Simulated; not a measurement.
Input file for the unnamed code:

Unnamed-code input:
```yaml
crystal:
  lattice:
    - [3.8148856657, 0.0, 0.0]
    - [0.0, 3.8148856657, 0.0]
    - [0.0, 0.0, 3.8186981711]
  atoms:
    - { symbol: La, position: [0.5, 0.5, 0.5] }
    - { symbol: Ag, position: [0.0, 0.0, 0.0] }
kpoints:
  mp_grid: { grid: [11, 11, 11] }
hamiltonian:
  xc: r2scan
  pseudopotentials: { kind: paw }
scf:
  occupations: { method: gaussian, width: 0.1 }
relax:
  f_tol: 0.01
  max_steps: 60
  cell: { stress_tol: 0.008 }
output: { eigenvalues: true }
```

Output (shortened):

```
Relaxation: its limit of steps is 60 (relax.max_steps)
Pseudopotentials: kind: paw
Pseudopotential: La, paw, valence charge 11
Pseudopotential: Ag, paw, valence charge 19
Functional definition: r2SCAN
Crystal: 2 atoms, lattice volume = 55.575 Å³
Basis set: ecut = 500 eV, 1365 PW (Γ), exchange–correlation on 120×120×120 points (64 copies of the dense FFT grid, shifted against one another)
Bands: 19, of which v1, the nominal top of the filled ones, is band 15 counted from 1 (14 counted from 0)
Symmetry: 16 space group operations
Space group: P4/mmm (ITA 123), of the structure as read, at distance tolerance 3.8e-5 Å
k-points: 126 of 1331
PAW frozen core: La, regenerated for the run's functional
PAW frozen core: Ag, regenerated for the run's functional
Initial wavefunctions: pseudopotential atomic-orbital guess
Eigensolver: davidson
Functional: x = r2scan, c = r2scan; τ floored in thin density (d = 2e-4 eV/Å³)
SCF iter   1: F=—  HF=-13869.111600 eV  |F-HF|=—  |Δ(HF+E_count)|=         —  Δρ=9.82e-3  dr2=1.21e-1  dr2_τ=4.34e-3  ethr=1.77e-3  ⟨swp⟩=3.9  Hψ=9024  notcnv=0
all-band conjugate gradients solve this SCF's bands
preconditioner: auto → Kerker (q_TF=auto, 2.462 Å⁻¹)
SCF iter   2: F=—  HF=-13869.147869 eV  |F-HF|=—  |Δ(HF+E_count)|=   3.63e-2  Δρ=5.45e-3  dr2=3.80e-2  dr2_τ=7.88e-4  ethr=4.03e-4  ⟨swp⟩=3.3  Hψ=5295  notcnv=0  defer=3
SCF iter   3: F=—  HF=-13869.140745 eV  |F-HF|=—  |Δ(HF+E_count)|=   7.12e-3  Δρ=1.90e-3  dr2=5.31e-3  dr2_τ=1.95e-4  ethr=1.27e-4  ⟨swp⟩=3.8  Hψ=4288  notcnv=0  defer=3
SCF iter   4: F=—  HF=-13869.140723 eV  |F-HF|=—  |Δ(HF+E_count)|=   2.25e-5  Δρ=9.20e-4  dr2=5.03e-4  dr2_τ=1.99e-5  ethr=1.77e-5  ⟨swp⟩=2.1  Hψ=3759  notcnv=0  defer=3
SCF iter   5: F=—  HF=-13869.140809 eV  |F-HF|=—  |Δ(HF+E_count)|=   8.64e-5  Δρ=2.57e-4  dr2=5.13e-5  dr2_τ=2.45e-6  ethr=1.68e-6  ⟨swp⟩=2.4  Hψ=3899  notcnv=0  defer=3
SCF iter   6: F=—  HF=-13869.140842 eV  |F-HF|=—  |Δ(HF+E_count)|=   3.30e-5  Δρ=4.22e-5  dr2=2.19e-6  dr2_τ=6.56e-8  ethr=1.71e-7  ⟨swp⟩=2.0  Hψ=3711  notcnv=0  defer=3
SCF iter   7: F=—  HF=-13869.140842 eV  |F-HF|=—  |Δ(HF+E_count)|=   1.96e-8  Δρ=1.35e-5  dr2=1.05e-7  dr2_τ=2.69e-9  ethr=7.30e-9  ⟨swp⟩=2.0  Hψ=3772  notcnv=0  defer=3
SCF iter   8: F=-13869.140842 eV  HF=-13869.140842 eV  |F-HF|=1.82e-9  |Δ(HF+E_count)|=   1.61e-7  Δρ=2.86e-6  dr2=4.26e-9  dr2_τ=1.86e-10  ethr=3.33e-10  ⟨swp⟩=7.2  Hψ=11855  notcnv=0
SCF 1 converged in 8 iterations: F = -13869.140842 eV  dr2 = 4.26e-9
relax step   1: F+E_penalty+E_count = -13869.14084209 eV  Δ(F+E_penalty+E_count) = +0.000e0 eV  max|allowed force component| = 0.0 eV/Å  Δτ_max = 0.0000 Å  P = -0.012 GPa  Ω = 55.575 Å³  (8 SCF iters, dr2 threshold 1.00e-7 eV, accepted)
density extrapolation: transplant  |δρ|_rms = 3.567e-2 e/Å³  SAD shift = 3.534e-4 e/Å³
Crystal: 2 atoms, lattice volume = 55.559 Å³
Initial density: handed on by an earlier stage of this run
Initial wavefunctions: those handed on with the density
iter 1 solved again at ethr=6.07e-9 eV; its pass at ethr=3.10e-3 eV (dr2=1.82e-6 eV) is discarded
SCF iter   1: F=—  HF=-13869.140843 eV  |F-HF|=—  |Δ(HF+E_count)|=         —  Δρ=4.81e-5  dr2=1.93e-6  dr2_τ=2.72e-6  ethr=6.07e-9  ⟨swp⟩=2.1  Hψ=16797  notcnv=0
preconditioner: auto → Kerker (q_TF=auto, 2.462 Å⁻¹)
SCF iter   2: F=—  HF=-13869.140847 eV  |F-HF|=—  |Δ(HF+E_count)|=   4.80e-6  Δρ=1.81e-5  dr2=1.89e-7  dr2_τ=2.14e-8  ethr=6.07e-9  ⟨swp⟩=2.0  Hψ=4044  notcnv=0
SCF iter   3: F=—  HF=-13869.140847 eV  |F-HF|=—  |Δ(HF+E_count)|=   9.58e-9  Δρ=1.02e-5  dr2=8.67e-8  dr2_τ=2.97e-9  ethr=6.30e-10  ⟨swp⟩=1.1  Hψ=2423  notcnv=0
SCF iter   4: F=—  HF=-13869.140847 eV  |F-HF|=—  |Δ(HF+E_count)|=   6.09e-9  Δρ=1.62e-6  dr2=1.70e-9  dr2_τ=1.22e-10  ethr=2.89e-10  ⟨swp⟩=2.8  Hψ=4128  notcnv=0
SCF iter   5: F=-13869.140847 eV  HF=-13869.140847 eV  |F-HF|=1.27e-11  |Δ(HF+E_count)|=  6.66e-10  Δρ=4.85e-7  dr2=2.51e-10  dr2_τ=5.12e-12  ethr=4.04e-12  ⟨swp⟩=4.4  Hψ=8769  notcnv=0
SCF 2 converged in 5 iterations: F = -13869.140847 eV  dr2 = 2.51e-10
relax step   2: F+E_penalty+E_count = -13869.14084742 eV  Δ(F+E_penalty+E_count) = -5.337e-6 eV  max|allowed force component| = 0.0 eV/Å  Δτ_max = 0.0000 Å  P = +0.004 GPa  Ω = 55.559 Å³  energy of the carried Pulay correction = +4.286e-6 eV  (5 SCF iters, dr2 threshold 1.21e-9 eV, accepted)
Crystal: 2 atoms, lattice volume = 55.559 Å³
Initial wavefunctions: pseudopotential atomic-orbital guess (no wavefunctions were taken with the density)
iter 1 solved again at ethr=6.70e-9 eV; its pass at ethr=3.10e-3 eV (dr2=2.01e-6 eV) is discarded
SCF iter   1: F=—  HF=-13869.140842 eV  |F-HF|=—  |Δ(HF+E_count)|=         —  Δρ=8.78e-7  dr2=2.96e-10  dr2_τ=3.88e-10  ethr=6.70e-9  ⟨swp⟩=4.2  Hψ=18587  notcnv=0
preconditioner: auto → Kerker (q_TF=auto, 2.462 Å⁻¹)
SCF iter   2: F=—  HF=-13869.140842 eV  |F-HF|=—  |Δ(HF+E_count)|=   2.48e-8  Δρ=5.27e-7  dr2=1.55e-10  dr2_τ=1.11e-11  ethr=9.87e-13 (applied; sched 1.00e-12)  ⟨swp⟩=2.9  Hψ=5411  notcnv=0
SCF iter   3: F=—  HF=-13869.140842 eV  |F-HF|=—  |Δ(HF+E_count)|=  4.73e-11  Δρ=1.74e-7  dr2=3.01e-11  dr2_τ=1.88e-12  ethr=5.17e-13 (applied; sched 1.00e-12)  ⟨swp⟩=2.2  Hψ=3686  notcnv=0
SCF iter   4: F=—  HF=-13869.140842 eV  |F-HF|=—  |Δ(HF+E_count)|=  9.09e-12  Δρ=8.60e-8  dr2=4.13e-12  dr2_τ=3.05e-13  ethr=1.00e-13 (applied; sched 1.00e-12)  ⟨swp⟩=2.0  Hψ=3254  notcnv=0
SCF iter   5: F=-13869.140842 eV  HF=-13869.140842 eV  |F-HF|=1.82e-12  |Δ(HF+E_count)|=  1.82e-12  Δρ=2.56e-8  dr2=2.38e-13  dr2_τ=6.45e-14  ethr=1.00e-12  ⟨swp⟩=4.0  Hψ=10801  notcnv=0
SCF 3 converged in 5 iterations: F = -13869.140842 eV  dr2 = 2.38e-13
relax step   3: F+E_penalty+E_count = -13869.14084245 eV  Δ(F+E_penalty+E_count) = +4.971e-6 eV  max|allowed force component| = 0.0 eV/Å  Δτ_max = 0.0000 Å  P = +0.003 GPa  Ω = 55.559 Å³  stress off target by 7.49e-3 GPa  SCF on the basis re-selected at this cell (its energy is not comparable with the rows above)  (5 SCF iters)
basis re-selected at this cell: Δ(F+E_penalty+E_count) = +4.971e-6 eV, ΔP =  0.000 GPa vs the last step
the relaxation is at rest under the 16 symmetry operations that the run kept from its start: a minimum is not shown …
SCF converged after 5 iterations
Stability not checked (too_few_readings)
Free energy (F): -13869.140842 eV
Harris-Foulkes:  -13869.140842 eV  (|F-HF|=1.82e-12)
Internal energy: -13869.132321 eV  (E = F + TS)
E sigma→0 (E₀):  -13869.136582 eV
Entropy (-TS):   -0.008521 eV (-4.261 meV/atom)
Fermi energy:    12.943003 eV
--- Per-component energies (eV) ---
  E_band       = -380.474971
  E_kinetic    = 718.484479
  E_local      = -3369.244240  (includes V_loc(G=0)·N_el)
  E_nonlocal   = 172.978961
  E_hartree    = 1490.687066
  E_xc         = -310.357373
  E_vxc        = -423.987180  (∫ρ·V_xc dr)
  E_paw        = -9358.340873  (= ΣΔE_a)
  E_vpaw       = -487.912997  (= ΣTr[D̂ρ^β])
  E_aug_tail   = 0.000089  (compensation charges beyond the density's cutoff)
  E_vtau       = 27.831758  (kinetic-family band-sum trace: ∫τ·v_τ [+ j·A + Jᵃ·Aᵃ] dr)
  E_ewald      = -3212.899632
  E_core_change = -0.440798  (= ΣΔE_core)
  E_smearing   = -0.008521  (= −TS)
  E_closure    = 0.000000  (closes the sum)
  Σ components = -13869.140842   (vs F -13869.140842, Δ=0.00e0)
  [band-id]    e_kinetic+e_local+e_nonlocal+2·e_hartree+e_vxc+e_vpaw+e_augmentation_tail+e_vtau = -380.474996   (vs E_band -380.474971, Δ=-2.51e-5)
--- Forces (eV/Å), atoms counted from 1 ---
  atom   1  La     0.00000000     0.00000000     0.00000000
  atom   2  Ag     0.00000000     0.00000000     0.00000000
  max |Σ_I F_I| component: 0.0 eV/Å
--- Stress (GPa, compression-positive) ---
        0.007486       0.000000       0.000000
        0.000000       0.007486       0.000000
        0.000000       0.000000      -0.004526
  P = ⅓ Tr σ = 0.0035 GPa (0.035 kbar)
  The stress holds the Pulay correction. Without it, at fixed plane waves, as pw.x and ABINIT print it: P = -0.0399 GPa
  The stress includes an estimate of the error left by incomplete SCF convergence (largest component 0.0000 GPa).
--- Band table (eV; the first three rows and the last of 126) ---
  k-point 0: bands = ["-82.1024", "-44.6832", "-44.6831", "-44.6831", "-21.5003", "-4.4701", "-4.4681", "-4.4681", "7.3902", "7.3904", "7.4886", "8.0214", "8.0214", "8.0228", "13.1844", "13.1874", "14.6475", "14.6493", "14.6493"]
  k-point 1: bands = ["-82.1024", "-44.6834", "-44.6831", "-44.6831", "-21.4958", "-4.5299", "-4.4640", "-4.4640", "7.4071", "7.4415", "7.6284", "8.0186", "8.0186", "8.0268", "13.1683", "13.2447", "14.6003", "14.6446", "14.6446"]
  k-point 2: bands = ["-82.1024", "-44.6840", "-44.6830", "-44.6830", "-21.4836", "-4.6860", "-4.4528", "-4.4528", "7.4529", "7.5784", "8.0118", "8.0118", "8.0255", "8.0377", "13.1236", "13.3177", "14.4773", "14.6223", "14.6223"]
  k-point 125: bands = ["-82.1023", "-44.6853", "-44.6852", "-44.6852", "-21.3399", "-4.9525", "-4.9522", "-4.9496", "7.8944", "7.9282", "7.9285", "8.3835", "8.3847", "10.9788", "11.2179", "11.2202", "13.3162", "14.7215", "14.7221"]
  band table: 19 of 19 bands, residual norms ≤ 1.0e-3 eV
--- Relaxed structure (2 steps of the walk, 2 accepted, 1 SCFs on fresh bases) ---
  F+E_penalty+E_count = -13869.14084245 eV   max|allowed force component| = 0.0 eV/Å   (the final SCF, on the basis selected at the relaxed cell)
to start a new deck from the relaxed geometry:
  cell:  # Å, volume = 55.5590 Å³
    - [3.814778167820162, 0.0, 0.0]
    - [0.0, 3.814778167820162, 0.0]
    - [0.0, 0.0, 3.8178248710306684]
  atoms:
    - { symbol: La, position: [0.49999999999999994, 0.49999999999999994, 0.49999999999999994] }
    - { symbol: Ag, position: [0.0, -3.9272747722381812e-90, 0.0] }
```

Cost: very roughly 40 core-seconds on shared cores.

CsCl type, whose ideal space group is Pm-3m. The cell that was run is very slightly tetragonal (P4/mmm, a = 3.8148 Å, c = 3.8178 Å); the stresses left within the tolerance point back towards the cubic cell, so this difference is no sign of a real distortion. The first step of the workflow began from a Materials Project structure, measured or hypothetical; the Crystallography Open Database files this formula in space group No. 221, but the cells were not matched. Its standing as an ambient phase is unchecked. The cell was relaxed with r²SCAN under the symmetry of its start; its stability against distortions is not shown here. No spin polarisation was allowed. Point labels and valley counts follow the cell and symmetry of the run, lower than the named group. Scalar-relativistic: spin–orbit coupling is off unless named, which matters more the heavier the elements.

Potentials: the later of the program's two PAW sets.

The unnamed code is a plane-wave DFT program.
